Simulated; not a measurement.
A starting guess for Ta₂SiN:

```yaml
crystal:
  lattice:
    - [2.94677, 0.00000, 0.00000]
    - [-1.47339, 2.55198, 0.00000]
    - [0.00000, 0.00000, 13.20895]
  atoms:
    - { symbol: Si, position: [0.33333, 0.66667, 0.75000] }
    - { symbol: Si, position: [0.66667, 0.33333, 0.25000] }
    - { symbol: Ta, position: [0.33333, 0.66667, 0.08600] }
    - { symbol: Ta, position: [0.66667, 0.33333, 0.58600] }
    - { symbol: Ta, position: [0.66667, 0.33333, 0.91400] }
    - { symbol: Ta, position: [0.33333, 0.66667, 0.41400] }
    - { symbol: N, position: [0.00000, 0.00000, 0.00000] }
    - { symbol: N, position: [0.00000, 0.00000, 0.50000] }
```

Task: What pressure and largest force component does PBE (plane waves, PAW) find here?

Result: 37.0 GPa and 4.44 eV/Å.

Task: Cell and atoms are relaxed under the start's symmetry. What changes?

Result: The volume grows by 10.3 % and the energy changes by -313 meV/atom; space group P6_3/mmc. Structure at the end of this first relaxation, on a coarse k-mesh:
```yaml
crystal:
  lattice:
    - [3.23615, 0.00000, 0.00000]
    - [-1.61807, 2.80258, 0.00000]
    - [0.00000, 0.00000, 12.07944]
  atoms:
    - { symbol: Si, position: [0.33333, 0.66667, 0.75000] }
    - { symbol: Si, position: [0.66667, 0.33333, 0.25000] }
    - { symbol: Ta, position: [0.33333, 0.66667, 0.09574] }
    - { symbol: Ta, position: [0.66667, 0.33333, 0.59574] }
    - { symbol: Ta, position: [0.66667, 0.33333, 0.90426] }
    - { symbol: Ta, position: [0.33333, 0.66667, 0.40426] }
    - { symbol: N, position: [0.00000, 0.00000, 0.00000] }
    - { symbol: N, position: [0.00000, 0.00000, 0.50000] }
```

The start of the workflow was typed in or built on a structure type; neither database checked (COD, Materials Project) lists it. Whether it is the stable phase at ambient conditions was not checked. The cell was relaxed with PBE under the symmetry of its start; its stability against distortions is not shown here. The run is not spin-polarised. Spin–orbit coupling is left out wherever it is not named.

Potentials: the earlier of the program's two PAW sets.
